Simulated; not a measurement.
In PBEsol (plane waves, PAW), B₂O₃ in the trigonal phase (P3_121; B on 6c, O on 6c, O on 3a) relaxes to a = 4.348 Å, c = 8.369 Å. B has 3 nearest neighbours from 1.37 Å (trigonal planar); O on 6c has 2 nearest neighbours from 1.37 Å (bent); O on 3a has 2 nearest neighbours from 1.37 Å (bent). Its formation energy from the elements is -2.39 eV/atom, with no fitted shifts.

It is gapped at this level: 6.37 eV (indirect). The screened hybrid HSE06 puts the gap at 8.45 eV. The electron mass is 1.6 mₑ (isotropic).

An equation-of-state fit gives a bulk modulus of 35.1 GPa. The relaxed-ion elastic constants in GPa are C11 = 159, C12 = 41.6, C13 = 5.2, C14 = -10.4, C33 = 49.8, C44 = 41.5. The elastic constants imply a Debye temperature near 664 K. Perturbation theory gives ε∞ = 2.90 (xx = yy), 2.85 (zz). Letting the ions move raises it to ε0 = 5.57 (xx = yy), 5.30 (zz). Born charges are B +2.48, O -1.66 to -1.64 e. The phonon dispersion is stable (no imaginary branch). Without the LO–TO term the highest mode at Γ lies at 1455 cm⁻¹.

The first step of the workflow began from a Materials Project structure, measured or hypothetical; the Crystallography Open Database files this formula in space group No. 152, but the cells were not matched. Whether it is the stable phase at ambient conditions was not checked. The PBEsol relaxation kept the symmetry of its start. The references are the lowest solids computed at this level, not always the standard phases (solids in place of the gases).

Potentials: the earlier of the program's two PAW sets. The files were generated under PBE; for other functionals the program regenerates the frozen cores, and for LDA and PBEsol the local potential too.
